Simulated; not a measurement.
MgTe (wurtzite, P6_3mc) at seven volumes, the unnamed program at the PBE level (PAW), shape and atoms relaxed at each. One row is withheld.

| V (Å³/atom) | P (GPa) | gap on the k-mesh (eV) |
|---|---|---|
| 31.383 | 3.89 | 2.81 |
| 32.418 | 2.38 | 2.65 |
| 33.452 | 1.10 | 2.51 |
| 34.487 | 0.00 | 2.37 |
| 35.522 | -0.94 | 2.24 |
| 36.556 | ? | ? |
| 37.591 | -2.44 | 2.00 |

Fit the shown pressures and predict the withheld one.

P = (3/2)B₀(x^(7/2) − x^(5/2))[1 + (3/4)(B′ − 4)(x − 1)] with x = (V₀/V)^(2/3). Least squares on the six rows gives V₀ = 34.487 Å³/atom, B₀ = 33.9 GPa, B′ = 4.17. At V = 36.556, x = 0.9619 and P = -1.75 GPa. The run itself gave -1.75 GPa.

Do the same for the gap.

A parabola in y = ln(V/V₀) gives E_g = 2.37 + (-4.5)y + (2)y² eV; at y = 0.0583 that is 2.12 eV. The run gave 2.12 eV.

The cell was relaxed with PBE under the symmetry of its start; of distortions, only those at the zone centre were tested. Spin–orbit coupling is left out wherever it is not named.

Potentials: the later of the program's two PAW sets.
